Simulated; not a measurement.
Ta:
Space group P6₃/mmc (No. 194); a = b = 2.869 Å, c = 5.083 Å, α = β = 90.00°, γ = 120.00°

```csv
atom,site,symmetry,x,y,z
Ta,2d,-6m2,0.6667,0.3333,0.2500
```

Relaxed at zero pressure with PBEsol (plane waves, PAW).

Task: The volume is lowered by 9 % and shape and atoms relax at that volume. What pressure results, and how do the axes share the change?

Result: 22.4 GPa; a -2.9 %, b -2.9 %, c -3.5 %; the energy rises by 106 meV/atom.

Task: Give the new structure.

Result: 
Space group P6₃/mmc (No. 194); a = b = 2.7855 Å, c = 4.9057 Å, α = β = 90.00°, γ = 120.00°

| atom | site | symmetry | x | y | z |
|---|---|---|---|---|---|
| Ta | 2d | -6m2 | 0.6667 | 0.3333 | 0.2500 |

The phase is kept; no other phase was compared at this pressure.

Space group P6_3/mmc (hcp (Mg type)). The start of the workflow was typed in or built on a structure type; the Crystallography Open Database copy checked does not list it. It is not the phase usual at ambient conditions (space group No. 229). The PBEsol relaxation kept the symmetry of its start. At this level the phase is dynamically unstable (imaginary phonons). The run is not spin-polarised. Axis ratios of metals converge slowly with the k-mesh, so a and c are less sure than the volume. Scalar-relativistic: spin–orbit coupling is off unless named, which matters more the heavier the elements.

Potentials: the earlier of the program's two PAW sets. The files were generated under PBE; for other functionals the program regenerates the frozen cores, and for LDA and PBEsol the local potential too.
